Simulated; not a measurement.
Problem. In$_{2}$Pt (fluorite or antifluorite type, Fm-3m) is relaxed with PBEsol in a plane-wave PAW code. What lattice parameters of the conventional cell result?

Solution. a = 6.374 Å.

The workflow started from an entry of the Crystallography Open Database (COD). Its standing as an ambient phase is unchecked. The PBEsol relaxation kept the symmetry of its start; whether a distortion lowers the energy is not shown. No spin polarisation was allowed. Spin–orbit coupling is left out wherever it is not named.

Potentials: the later of the program's two PAW sets.
